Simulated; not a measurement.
Here is the system:

LaSi₂Ni₂:
```yaml
crystal:
  lattice:
    - [-2.05998, 2.05998, 4.84431]
    - [2.05998, -2.05998, 4.84431]
    - [2.05998, 2.05998, -4.84431]
  atoms:
    - { symbol: La, position: [0.00000, 0.00000, 0.00000] }
    - { symbol: Si, position: [0.63302, 0.63302, 0.00000] }
    - { symbol: Si, position: [0.36698, 0.36698, 0.00000] }
    - { symbol: Ni, position: [0.25000, 0.75000, 0.50000] }
    - { symbol: Ni, position: [0.75000, 0.25000, 0.50000] }
```

This is the PBE-relaxed structure.

All from DFT-PBE with PAW potentials, unless another level is named. Give the electronic character.

metallic (no gap).

Next, the density of states at the Fermi level?

0.70 states/eV per atom (mean over ±0.08 eV).

Give the formation energy from the elements (no fitted shifts).

-0.78 eV/atom.

Space group I4/mmm. The workflow started from a Materials Project entry (that database holds measured and hypothetical structures alike); the Crystallography Open Database files this formula in space group No. 139, but the cells were not matched. Whether it is the stable phase at ambient conditions was not checked. Symmetry was held in the PBE relaxation; its stability against distortions is not shown here. The run is not spin-polarised. The references are the lowest solids computed at this level, not always the standard phases. Scalar-relativistic: spin–orbit coupling is off unless named, which matters more the heavier the elements.

Potentials: the earlier of the program's two PAW sets.
